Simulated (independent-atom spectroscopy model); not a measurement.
## GdPd: photoelectron survey

Material: GdPd, density 9.77 g/cm³ (from a cell in the Crystallography Open Database). Simulated without chemical shifts from Dirac-Slater cross sections, dipole angular factors and TPP-2M paths; analyser transmission is flat. The TPP-2M gap parameter is set to 0, which shortens the paths if the solid is an insulator. At this photon energy non-dipole terms are ignored and TPP-2M is extrapolated. Listed are full shells bound by more than 14 eV, with kinetic energy above 150 eV and area above 1 % of the strongest (a doublet is listed only if both partners pass the cuts on binding and kinetic energy, and then whole if its stronger partner passes 1 %); Auger lines and the 2s levels of N, O and F are left out, and shallow levels are bands in real solids.

Conditions: photon energy 2984.3 eV, 90° between source and analyser.

Peaks as binding energy (eV) (assignment, relative intensity): 20.0 (Gd 5p, 5.6), 36.0 (Gd 5s, 2.1), 50.9 (Pd 4p3/2, 6.6), 55.7 (Pd 4p1/2, 3.5), 87.1 (Pd 4s, 4.1), 142.6 (Gd 4d, 39.7), 271.0 (Gd 4p3/2, 24.2), 286.0 (Gd 4p1/2, 12.3), 335.2 (Pd 3d5/2, 20.3), 340.5 (Pd 3d3/2, 14.3), 378.6 (Gd 4s, 10.6), 532.3 (Pd 3p3/2, 36.8), 559.9 (Pd 3p1/2, 19.3), 671.6 (Pd 3s, 18.0), 1189.6 (Gd 3d5/2, 100.0), 1221.9 (Gd 3d3/2, 70.5), 1544.0 (Gd 3p3/2, 64.2), 1688.0 (Gd 3p1/2, 28.9), 1881.0 (Gd 3s, 19.6).

Q: How do the shares of the listed intensity compare with the atomic fractions?

A: Gd: 75.4 % of the intensity, 50.0 % of the atoms; Pd: 24.6 % of the intensity, 50.0 % of the atoms. Subshell cross sections and mean free paths differ from peak to peak.
